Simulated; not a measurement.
Bi₂NiSe₄:
```
CELL_PARAMETERS angstrom
      3.98469     0.00000     0.00000
     -1.99235     3.45085     0.00000
      0.00000     0.00000    46.00000
ATOMIC_POSITIONS crystal
  Se 0.00000 0.00000 0.60710
  Bi 0.66667 0.33333 0.42805
  Se 0.66667 0.33333 0.52748
  Bi 0.33333 0.66667 0.57195
  Se 0.33333 0.66667 0.47252
  Ni 0.00000 0.00000 0.50000
  Se 0.00000 0.00000 0.39290
```
The run is spin-polarised; directions of the spins, atom by atom: 0 0 0 0 0 ↑ 0.
Free-standing layer in the xy plane with vacuum along z and no interaction between images.

Relaxed with r²SCAN+D4.

Task: Tabulate the total density of states from r²SCAN+D4 (plane waves, PAW).

Result: States/eV per cell of 7 atoms, means over 0.25 eV bins, energy of the bin centre from the valence-band maximum.

| E (eV) | total |
|---|---|
| -7.87 | 0.00 |
| -7.62 | 0.00 |
| -7.37 | 0.00 |
| -7.12 | 0.00 |
| -6.87 | 0.00 |
| -6.62 | 0.00 |
| -6.37 | 0.00 |
| -6.12 | 0.00 |
| -5.87 | 0.00 |
| -5.62 | 0.61 |
| -5.37 | 4.46 |
| -5.12 | 3.56 |
| -4.87 | 2.99 |
| -4.62 | 5.15 |
| -4.37 | 8.33 |
| -4.12 | 3.10 |
| -3.87 | 2.69 |
| -3.62 | 5.22 |
| -3.37 | 6.99 |
| -3.12 | 7.87 |
| -2.87 | 7.75 |
| -2.62 | 9.50 |
| -2.37 | 7.97 |
| -2.12 | 10.41 |
| -1.87 | 8.09 |
| -1.62 | 8.87 |
| -1.37 | 6.07 |
| -1.12 | 5.58 |
| -0.87 | 4.66 |
| -0.62 | 3.01 |
| -0.37 | 2.86 |
| -0.12 | 2.25 |
| 0.13 | 0.00 |
| 0.38 | 0.00 |
| 0.63 | 0.00 |
| 0.88 | 2.57 |
| 1.13 | 5.43 |
| 1.38 | 0.03 |
| 1.63 | 0.14 |
| 1.88 | 1.81 |
| 2.13 | 5.72 |
| 2.38 | 5.72 |
| 2.63 | 6.12 |
| 2.88 | 6.60 |
| 3.13 | 6.52 |
| 3.38 | 7.67 |
| 3.63 | 4.73 |
| 3.88 | 1.80 |
| 4.13 | 0.88 |
| 4.38 | 0.26 |
| 4.63 | 0.00 |
| 4.88 | 0.87 |
| 5.13 | 2.78 |

Space group P-3m1 (MnBi2Te4-type). The layer was typed in or built on a layer type; whether it exists free-standing was not checked. The cell was relaxed with r²SCAN+D4 under the symmetry of its start; whether a distortion lowers the energy is not shown. Spin order of the final state: ferromagnetic, the only order run, not a proven ground state. The cell computed holds one magnetic atom, so no antiferromagnetic order was within reach. Other orbital occupations within this spin state were not tried. No Hubbard U is applied. Spin–orbit coupling is left out wherever it is not named.

Potentials: the later of the program's two PAW sets.
